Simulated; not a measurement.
Input:

Input:
```yaml
crystal:
  lattice:
    - [2.5947401374, 1.4980739168, 4.6717705002]
    - [-2.5947401374, 1.4980739168, 4.6717705002]
    - [0.0, -2.9961478336, 4.6717705002]
  atoms:
    - { symbol: Li, position: [0.7068437927, 0.7068437927, 0.7068437927] }
    - { symbol: Li, position: [0.2068437927, 0.2068437927, 0.2068437927] }
    - { symbol: Nb, position: [0.9880714805, 0.9880714805, 0.9880714805] }
    - { symbol: Nb, position: [0.4880714805, 0.4880714805, 0.4880714805] }
    - { symbol: O, position: [0.6304359103, 0.8779946784, 0.2674210675] }
    - { symbol: O, position: [0.2674210675, 0.6304359103, 0.8779946784] }
    - { symbol: O, position: [0.8779946784, 0.2674210675, 0.6304359103] }
    - { symbol: O, position: [0.1304359103, 0.7674210675, 0.3779946784] }
    - { symbol: O, position: [0.7674210675, 0.3779946784, 0.1304359103] }
    - { symbol: O, position: [0.3779946784, 0.1304359103, 0.7674210675] }
kpoints:
  mp_grid: { grid: [7, 7, 7] }
  band_path:
    path:
      - [[0.0, 0.0, 0.0], [0.5, 0.5, 0.5], [0.7647825809, 0.2352174191, 0.5]]  # Γ-T-H_2
      - [[0.5, -0.2352174191, 0.2352174191], [0.5, 0.0, 0.0], [0.0, 0.0, 0.0], [0.3676087095, -0.3676087095, 0.0]]  # H_0-L-Γ-S_0
      - [[0.6323912905, 0.0, 0.3676087095], [0.5, 0.0, 0.5], [0.0, 0.0, 0.0]]  # S_2-F-Γ
      - [VBM, CBM]
    npoints: 16
basis: { xc_grid: 2 }
hamiltonian:
  xc: pbe
  pseudopotentials: { kind: paw }
scf:
  n_extra_bands: 20
  convergence: { dr2_threshold: 0.0000000001 }
  occupations: { method: fixed }
checkpoint: { write: static.run }
output:
  forces: true
  stress: true
  eigenvalues: true
  cutoff_correction: 700 eV
  dos:
    e_range: [-15.0, 12.0]
    de: 0.05
    nscf_kmesh: { grid: [10, 10, 10] }
    projected: { site_lists: { cell: [Li, Nb, O] } }
```

Output (shortened):

```
Pseudopotential: Li, paw, valence charge 3
Pseudopotential: Nb, paw, valence charge 13
Pseudopotential: O, paw, valence charge 6
Functional definition: PBE
Crystal: 10 atoms, lattice volume = 108.958 Å³
Basis set: ecut = 420 eV, 2139 PW (Γ), exchange–correlation on 80×80×80 points (8 copies of the dense FFT grid, shifted against one another)
Bands: 54, of which v1, the nominal top of the filled ones, is band 34 counted from 1 (33 counted from 0)
Symmetry: 6 space group operations
Space group: R3c (ITA 161), of the structure as read, at distance tolerance 4.8e-5 Å
k-points: 44 of 343 (time reversal used)
SCF iter   1: F=—  HF=-12929.478944 eV  |F-HF|=—  |Δ(HF+E_count)|=         —  Δρ=1.54e-3  dr2=8.51e-4  ethr=1.77e-3  ⟨swp⟩=4.2  Hψ=8342  notcnv=0  defer=767
preconditioner: auto → Resta (q_TF=auto, 2.522 Å⁻¹)
SCF iter   2: F=—  HF=-12929.480428 eV  |F-HF|=—  |Δ(HF+E_count)|=   1.48e-3  Δρ=8.36e-4  dr2=2.52e-4  ethr=1.25e-6  ⟨swp⟩=2.0  Hψ=3725  notcnv=0  defer=791
SCF iter   3: F=—  HF=-12929.481097 eV  |F-HF|=—  |Δ(HF+E_count)|=   6.69e-4  Δρ=4.03e-4  dr2=1.42e-4  ethr=3.71e-7  ⟨swp⟩=2.0  Hψ=2874  notcnv=0  defer=787
SCF iter   4: F=—  HF=-12929.481139 eV  |F-HF|=—  |Δ(HF+E_count)|=   4.23e-5  Δρ=6.89e-5  dr2=5.11e-6  ethr=2.09e-7  ⟨swp⟩=2.0  Hψ=2469  notcnv=0  defer=630
SCF iter   5: F=—  HF=-12929.481153 eV  |F-HF|=—  |Δ(HF+E_count)|=   1.35e-5  Δρ=2.25e-5  dr2=6.60e-7  ethr=7.52e-9  ⟨swp⟩=2.0  Hψ=2546  notcnv=0  defer=613
SCF iter   6: F=—  HF=-12929.481154 eV  |F-HF|=—  |Δ(HF+E_count)|=   7.88e-7  Δρ=7.54e-6  dr2=6.04e-8  ethr=9.70e-10  ⟨swp⟩=2.0  Hψ=2524  notcnv=0  defer=613
SCF iter   7: F=—  HF=-12929.481154 eV  |F-HF|=—  |Δ(HF+E_count)|=   9.30e-8  Δρ=1.38e-6  dr2=1.64e-9  ethr=8.89e-11  ⟨swp⟩=2.0  Hψ=2720  notcnv=0  defer=613
SCF iter   8: F=-12929.481154 eV  HF=-12929.481154 eV  |F-HF|=9.09e-11  |Δ(HF+E_count)|=   4.89e-9  Δρ=2.88e-7  dr2=7.24e-11  ethr=1.00e-12  ⟨swp⟩=10.4  Hψ=14823  notcnv=0
SCF 1 converged in 8 iterations: F = -12929.481154 eV  dr2 = 7.24e-11
NSCF: frozen V_eff on 32 k-points
NSCF: frozen V_eff on 32 k-points
NSCF: frozen V_eff on 32 k-points
NSCF: frozen V_eff on 32 k-points
NSCF: frozen V_eff on 32 k-points
NSCF: frozen V_eff on 17 k-points
NSCF: frozen V_eff on 2 k-points
NSCF: frozen V_eff on 30 k-points
NSCF: frozen V_eff on 8 k-points
NSCF: frozen V_eff on 23 k-points
NSCF: frozen V_eff on 17 k-points
NSCF: frozen V_eff on 14 k-points
NSCF: frozen V_eff on 4 k-points
NSCF: frozen V_eff on 14 k-points
NSCF: frozen V_eff on 4 k-points
NSCF: frozen V_eff on 132 k-points
NSCF: frozen V_eff on 116 k-points
SCF converged after 8 iterations
Free energy (F): -12929.481154 eV
Harris-Foulkes:  -12929.481154 eV  (|F-HF|=9.09e-11)
Internal energy: -12929.481154 eV  (E = F + TS)
E sigma→0 (E₀):  -12929.481154 eV
Estimated correction to a cutoff of 700 eV: -0.036242 eV
Fermi energy:    6.933295 eV
--- Per-component energies (eV) ---
  E_band       = -543.958287
  E_kinetic    = 1882.995387
  E_local      = -4345.959601  (includes V_loc(G=0)·N_el)
  E_nonlocal   = 450.082384
  E_hartree    = 1469.883923
  E_xc         = -817.020965
  E_vxc        = -1020.376342  (∫ρ·V_xc dr)
  E_paw        = -7133.731545  (= ΣΔE_a)
  E_vpaw       = -450.482464  (= ΣTr[D̂ρ^β])
  E_aug_tail   = 0.014748  (compensation charges beyond the density's cutoff)
  E_ewald      = -4435.745484
  E_smearing   =  0.000000  (= −TS)
  E_closure    = 0.000000  (closes the sum)
  Σ components = -12929.481154   (vs F -12929.481154, Δ=0.00e0)
  [band-id]    e_kinetic+e_local+e_nonlocal+2·e_hartree+e_vxc+e_vpaw+e_augmentation_tail = -543.958044   (vs E_band -543.958287, Δ=2.43e-4)
--- Forces (eV/Å), atoms counted from 1 ---
  atom   1  Li     0.00000000     0.00000000    -0.00010064
  atom   2  Li     0.00000000     0.00000000    -0.00010064
  atom   3  Nb     0.00000000     0.00000000    -0.00091408
  atom   4  Nb     0.00000000     0.00000000    -0.00091408
  atom   5  O      0.00040076     0.00106417     0.00033784
  atom   6  O     -0.00112198    -0.00018501     0.00033784
  atom   7  O      0.00072121    -0.00087916     0.00033784
  atom   8  O      0.00112198    -0.00018501     0.00033784
  atom   9  O     -0.00072121    -0.00087916     0.00033784
  atom  10  O     -0.00040076     0.00106417     0.00033784
  max |Σ_I F_I| component: 2.41e-6 eV/Å
--- Stress (GPa, compression-positive) ---
        0.014246       0.000000       0.000000
        0.000000       0.014246       0.000000
        0.000000       0.000000       0.000155
  P = ⅓ Tr σ = 0.0095 GPa (0.095 kbar)
--- Band table (eV; the first three rows and the last of 44) ---
  k-point 0: bands = ["-47.2506", "-47.2376", "-35.7146", "-35.7123", "-23.5479", "-23.5479", "-23.4660", "-23.4056", "-23.4056", "-23.2979", "-9.9313", "-9.2751", "-9.2751", "-8.4582", "-8.2550", "-8.2550", "2.6371", "2.6371", "2.8208", "2.9009", "2.9009", …
  k-point 1: bands = ["-47.2500", "-47.2382", "-35.7145", "-35.7125", "-23.5421", "-23.5412", "-23.4575", "-23.4137", "-23.4130", "-23.3062", "-9.8553", "-9.2344", "-9.2329", "-8.5076", "-8.3295", "-8.3139", "2.5675", "2.6473", "2.9494", "3.0671", "3.1061", …
  k-point 2: bands = ["-47.2481", "-47.2400", "-35.7142", "-35.7128", "-23.5249", "-23.5223", "-23.4358", "-23.4346", "-23.4329", "-23.3294", "-9.6412", "-9.1207", "-9.1139", "-8.6627", "-8.5175", "-8.4715", "2.6202", "2.7790", "3.1584", "3.4327", "3.5519", …
  k-point 43: bands = ["-47.2445", "-47.2437", "-35.7136", "-35.7134", "-23.5160", "-23.4975", "-23.4654", "-23.4587", "-23.3793", "-23.3643", "-9.3334", "-9.2291", "-8.8692", "-8.8367", "-8.7267", "-8.6025", "3.0606", "3.3382", "3.3717", "3.5732", "3.7097", …
```

Cost: roughly 4 core-minutes on shared cores.

Symmetry was held in the PBE relaxation. No spin polarisation was allowed. Spin–orbit coupling is left out wherever it is not named.

Potentials: the later of the program's two PAW sets.

The program is a plane-wave DFT code.
